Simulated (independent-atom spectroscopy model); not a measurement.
X-ray reflectivity of SiC / InSb / MgO

Model calculation of the specular X-ray reflectivity by Parratt recursion with Névot-Croce roughness and Henke factors; no beam divergence or background; θ is the grazing angle of incidence, not 2θ. Photon energy 8047.8 eV; layers from the top.

```
layer  density (g/cm³)  thickness (nm)  roughness of its top (nm)
  SiC             2.73            20.2                       0.11
 InSb             5.11              31                       0.69
  MgO             3.58       substrate                       0.98
```

(θ (°), log₁₀ R): (0.070, 0.00), (0.090, -0.01), (0.110, -0.01), (0.130, -0.01), (0.150, -0.01), (0.170, -0.01), (0.190, -0.02), (0.210, -0.03), (0.230, -0.04), (0.250, -0.08), (0.270, -0.31), (0.290, -0.84), (0.310, -0.60), (0.330, -0.84), (0.350, -1.02), (0.370, -1.31), (0.390, -2.17), (0.410, -2.82), (0.430, -2.74), (0.450, -2.27), (0.470, -1.87), (0.490, -1.84), (0.510, -2.03), (0.530, -2.21), (0.550, -2.28), (0.570, -2.55), (0.590, -3.36), (0.610, -3.42), (0.630, -2.92), (0.650, -2.87), (0.670, -2.80), (0.690, -2.63), (0.710, -2.58), (0.730, -2.75), (0.750, -3.06), (0.770, -3.30), (0.790, -3.43), (0.810, -3.78), (0.830, -3.86), (0.850, -3.37), (0.870, -3.17), (0.890, -3.18), (0.910, -3.26), (0.930, -3.27), (0.950, -3.30), (0.970, -3.50), (0.990, -3.89), (1.010, -4.14), (1.030, -3.98), (1.050, -3.90), (1.070, -3.84), (1.090, -3.68), (1.110, -3.56), (1.130, -3.59), (1.150, -3.73), (1.170, -3.88), (1.190, -3.99), (1.210, -4.14), (1.230, -4.37), (1.250, -4.38)

The reflectivity stays below one half from 0.27° on. Away from its ends the grid shows 5 minima deeper than 0.02 in log₁₀ R, and log₁₀ R is -4.4 at 1.25°.
